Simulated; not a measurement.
Phonons of a relaxed structure of SnSe by density-functional perturbation theory (low response-accuracy setting, no LO–TO term) at Γ and zone-boundary points with q components 0 or ½ of the primitive reciprocal vectors. The numbers are results of r2SCAN (plane waves to 500 eV, PAW, scalar-relativistic), not measurements. Γ-centred k-mesh 10×10×10, Fermi–Dirac smearing 0.05 eV. The values are rounded to 5 cm⁻¹; in metals and narrow-gap cells they move by 10 % and more with mesh and smearing.

```xyz
2
Lattice="0.0000 3.0094 3.0094 3.0094 0.0000 3.0094 3.0094 3.0094 0.0000" Properties=species:S:1:pos:R:3 pbc="T T T"
Se     0.0000     0.0000     0.0000
Sn     3.0094     3.0094     3.0094
```

Space group Fm-3m (No. 225), rock salt type.

```json
[
 {"q": "Γ", "wavenumbers (cm⁻¹; i marks imaginary)": "50i (×3), 0 (×3)"},
 {"q": "L (½, 0, 0)", "wavenumbers (cm⁻¹; i marks imaginary)": "65 (×2), 125 (×2), 135, 140"},
 {"q": "X (½, ½, 0)", "wavenumbers (cm⁻¹; i marks imaginary)": "25i, 20i (×2), 55 (×2), 80"}
]
```

Weak imaginary modes at Γ (50i cm⁻¹), X (½, ½, 0) (25i cm⁻¹); so soft a mode may come from the coarse k-mesh, and no lower structure confirms it here.

Following the mode at Γ (one member of a degenerate set): The pattern moves Se by 1.00, Sn by 0.67 (largest amplitude of each element, relative to the largest of all) and lowers the symmetry to I4mm (No. 107) in a cell of 2 atoms. On relaxation it ends in I4mm (No. 107), which differs from the parent in cell or symmetry but not in energy within the accuracy of the k-meshes; volume +1.2 %.

Space group I4mm (No. 107); a = b = 4.262 Å, c = 6.076 Å, α = β = γ = 90.00°

```
atom  site  symmetry       x       y       z
----  ----  --------  ------  ------  ------
Se      2a       4mm  0.0000  0.0000  0.0209
Sn      2a       4mm  0.0000  0.0000  0.4875
```
(The calculation used a cell of 2 atoms; values per cell refer to that cell.)

Following the mode at X (½, ½, 0): The pattern moves Se by 1.00, Sn by 0.99 (largest amplitude of each element, relative to the largest of all) and lowers the symmetry to P4/nmm (No. 129) in a cell of 4 atoms. On relaxation it ends in P4/nmm (No. 129), which differs from the parent in cell or symmetry but not in energy within the accuracy of the k-meshes; volume +2.6 %; gap 0.12 → 0.34 eV (no spin-orbit coupling; read only at the points of the k-meshes, 10×10×10 for the parent and 8×8×6 here, so the true gaps may be smaller or closed).

Space group P4/nmm, origin choice 1 (No. 129); a = b = 4.2674 Å, c = 6.1416 Å, α = β = γ = 90.00°

| atom | site | symmetry | x | y | z |
|---|---|---|---|---|---|
| Se | 2c | 4mm | 0.0000 | 0.5000 | 0.2278 |
| Sn | 2c | 4mm | 0.5000 | 0.0000 | 0.2297 |

No spin polarisation in the result.

The first start was generated by placing the elements on the sites of a structure type. A measured structure of SnSe has the same space group, Fm-3m (No. 225); the sites were not compared with it. Another known form has space group No. 62.
